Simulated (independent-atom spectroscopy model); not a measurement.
Microprobe k-ratios of La₂H₅

Material: La₂H₅, density 5.329 g/cm³ (from a DFT-relaxed cell). Simulated microprobe data: single-scattering Monte Carlo (8000 tracks, Dirac elastic cross sections, Joy-Luo stopping), k-ratios against notional pure-element standards, absorption on the way out, no fluorescence or Coster-Kronig feeding. H to Be give no line.

Beam 10 keV at normal incidence, take-off angle 40°.

| line | mass share (%) | k-ratio | k / mass fraction | escaping fraction | mean depth (nm) |
| --- | --- | --- | --- | --- | --- |
| La Lα | 98.2 | 0.925 | 0.94 | 0.97 | 120 |

Run: 1.3 s of CPU time on 1 thread of Intel(R) Xeon(R) Processor @ 2.60GHz (shared host), peak memory 0.87 GiB. The time includes the standards where they had not yet been cached.
